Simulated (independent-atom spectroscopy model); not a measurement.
Model calculation of the refractive index n = 1 − δ + i β from Henke atomic scattering factors, independent atoms; the tables cover 30 eV to 30 keV.

The intended calculation: FeNiP₆, density 4.334 g/cm³, photon energy 12398.4 eV.

Task: This was typed. What does the program do?

```yaml
formula: FeNiP6
density: 4.334   # g/cm3
photon_energy: 12.3984   # eV
```

Result: It refuses the input: photon energy outside the tables. The energy was typed in keV where eV is read. The sound input gives δ = 5.668e-06 and β = 1.854e-07.
